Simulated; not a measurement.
**Settings compared: NaOsF3**

Input:

```yaml
crystal:
  lattice:
    - [3.166939, 0.0, 0.0]
    - [1.583469, -5.151849, 0.0]
    - [0.0, 0.0, -7.528158]
  atoms:
    - { symbol: Na, position: [0.7457, 0.5086, 0.75] }
    - { symbol: Na, position: [0.2543, 0.4914, 0.25] }
    - { symbol: Os, position: [0.0, 0.0, 0.0] }
    - { symbol: Os, position: [0.0, 0.0, 0.5] }
    - { symbol: F, position: [0.0842, 0.8316, 0.75] }
    - { symbol: F, position: [0.9158, 0.1684, 0.25] }
    - { symbol: F, position: [0.6278, 0.7444, 0.0563] }
    - { symbol: F, position: [0.3722, 0.2556, 0.5563] }
    - { symbol: F, position: [0.3722, 0.2556, 0.9437] }
    - { symbol: F, position: [0.6278, 0.7444, 0.4437] }
  symmetry: { tolerance: 0.0003 }
kpoints:
  mp_grid: { grid: [6, 6, 3], shift: [0, 0, 0] }
magnetization:
  spin_polarized: false
scf:
  occupations: { method: fermi_dirac }
hamiltonian:
  pseudopotentials: { kind: paw }
  xc: pbe
basis:
  ecutwfc: 420
output:
  forces: true
  stress: true
  eigenvalues: true
```

The command:

```bash
dft run input.yaml --threads 1 --pin off --max-ram 2560MiB --backend cpu --events-out ev --progress --plain --runs-dir out
```

Origin of the cell: a known structure type with other elements, at an estimated volume, so it need not be a known compound.

The smearing width isn't typed, so it takes its default of 0.1 eV.

Output of this run (shortened):

```
Pseudopotentials: kind: paw
Pseudopotential: Na, paw, valence charge 9, recommended cutoff 420 eV (normal), Na.paw
Pseudopotential: Os, paw, valence charge 16, recommended cutoff 420 eV (normal), Os.paw
Pseudopotential: F, paw, valence charge 7, recommended cutoff 420 eV (normal), F.paw
Functional definition: PBE
  exchange = pbe_x(kappa = kappa, mu = beta*pi^2/3)
  correlation = pbe_c(beta = beta)
Crystal: 10 atoms, lattice volume = 122.826 Å³
Basis set: ecut = 420 eV, 2409 PW (Γ), exchange–correlation on 48×80×108 points (8 copies of the dense FFT grid, shifted against one another)
Bands: 56, of which v1, the nominal top of the filled ones, is band 46 counted from 1 (45 counted from 0)
Symmetry: 8 space group operations
Space group: Cmcm (ITA 63), of the structure as read, at distance tolerance 1.5e-3 Å
[… 7 lines left out …]
Initial density: superposition of atomic densities (neutral atoms: chi_scale 0, normalization atom), corrected by the library's trained network
Functional: x = pbe(κ = 0.804, μ = 0.219515), c = pbe(β = 0.066725)
SCF iter   1: F=—  HF=-30587.854222 eV  Δρ=6.47e-3  dr2=2.26e-2  defer=4
SCF iter   2: F=—  HF=-30587.854296 eV  Δρ=2.94e-3  dr2=4.17e-3  defer=10
SCF iter   3: F=—  HF=-30587.854828 eV  Δρ=8.27e-4  dr2=6.22e-4  defer=10
SCF iter   4: F=—  HF=-30587.854833 eV  Δρ=3.20e-4  dr2=8.00e-5  defer=10
SCF iter   5: F=—  HF=-30587.855000 eV  Δρ=9.70e-5  dr2=8.49e-6  defer=10
SCF iter   6: F=—  HF=-30587.855002 eV  Δρ=4.68e-5  dr2=2.05e-6  defer=10
SCF iter   7: F=—  HF=-30587.855002 eV  Δρ=1.19e-5  dr2=1.63e-7  defer=10
SCF iter   8: F=-30587.855002 eV  HF=-30587.855002 eV  Δρ=3.33e-6  dr2=1.53e-8
SCF 1 converged in 8 iterations: F = -30587.855002 eV  dr2 = 1.53e-8
SCF converged after 8 iterations
Free energy (F): -30587.855002 eV
Harris-Foulkes:  -30587.855002 eV  (|F-HF|=9.95e-9)
Internal energy: -30587.836901 eV  (E = F + TS)
E sigma→0 (E₀):  -30587.845952 eV
Entropy (-TS):   -0.018101 eV (-1.810 meV/atom)
Fermi energy:    10.744106 eV
--- Per-component energies (eV) ---
  E_band       = -1037.288469
  E_kinetic    = 2627.105754
  E_local      = -8526.565446  (includes V_loc(G=0)·N_el)
  E_nonlocal   = 667.580048
  E_hartree    = 3186.166530
  E_xc         = -1089.055246
  E_vxc        = -1280.001641  (∫ρ·V_xc dr)
  E_paw        = -19755.139439  (= ΣΔE_a)
  E_vpaw       = -897.752804  (= ΣTr[D̂ρ^β])
  E_aug_tail   = 0.011919  (compensation charges beyond the density's cutoff)
  E_ewald      = -7697.941022
  E_smearing   = -0.018101  (= −TS)
  Σ components = -30587.855002   (vs F -30587.855002, Δ=0.00e0)
--- Forces (eV/Å), atoms counted from 1 ---
  atom   1  Na     0.000000     0.170090     0.000000
  atom   2  Na    -0.000000    -0.170090     0.000000
  atom   3  Os     0.000000    -0.000000     0.000000
[… 2 lines left out …]
  atom   6  F     -0.000000    -0.797468     0.000000
  atom   7  F      0.000000     0.430677     0.089905
  atom   8  F     -0.000000    -0.430677     0.089905
  atom   9  F     -0.000000    -0.430677    -0.089905
  atom  10  F      0.000000     0.430677    -0.089905
  max |Σ_I F_I| component: 1.67e-16 eV/Å
--- Stress (GPa, compression-positive) ---
       11.803097      -0.000000      -0.000000
       -0.000000       4.078389      -0.000000
       -0.000000      -0.000000       5.267617
  P = ⅓ Tr σ = 7.0497 GPa (70.497 kbar)
```

The same input was run again with these changes:

1. `hamiltonian.hubbard` default → { sites: [{ species: Os, l: d, u_eff: 5.0 }], double_counting: fll }; `basis.ecutrho_ratio` default → 4; `basis.ecutwfc` 420 → "18.4 Ry"
2. `magnetization` { spin_polarized: false } → { spin_polarized: true } (starts: ferro); `hamiltonian.dispersion` default → d3bj; typed moments: Na1 1, Na2 2, Os3 2, Os4 1, F5 2, F6 2, F7 3, F8 1, F9 2, F10 3
3. `total_charge` default → -1; `scf.occupations.method` fermi_dirac → cold; `scf.occupations.width` default → 0.001
4. `total_charge` default → 10; `scf.max_iter` default → 80

```
 run        end  SCF iterations  P (GPa)  max force component (eV/Å)  moment (μB)  ΔE(σ→0) (meV/atom)
base  converged               8     7.05                       0.797            –                   0
   1  converged              10     6.13                       0.725            –                   –
   2  converged              13     4.81                       0.796         0.00                   –
   3  converged              16        –                       1.166            –                   –
   4  converged              11        –                       2.494            –                   –
```

Energies are compared only where functional, datasets, charge and starting cell are the same.

Not properties of the system: run 1 (too coarse or loose: `basis.ecutwfc` = "18.4 Ry"), run 4 (a charge that the system can't hold).

Caveats of the base run: no moments, though an odd count or open d shells may carry them; no spin-orbit coupling, though heavy elements are present; the k mesh is coarse if the cell is a metal.

Run 1: the cutoff lies below the datasets' advice.
Run 2: a starting moment was lost; typed moments were cut to what the open shells hold.
Run 3: charged cell with a uniform background, whose pressure depends on convention.
Run 4: charged cell with a uniform background, whose pressure depends on convention.

The base run took 7.9 s on 1 thread of Arm Neoverse V2 (shared host), peak memory 0.43 GiB, from the program's own first density.
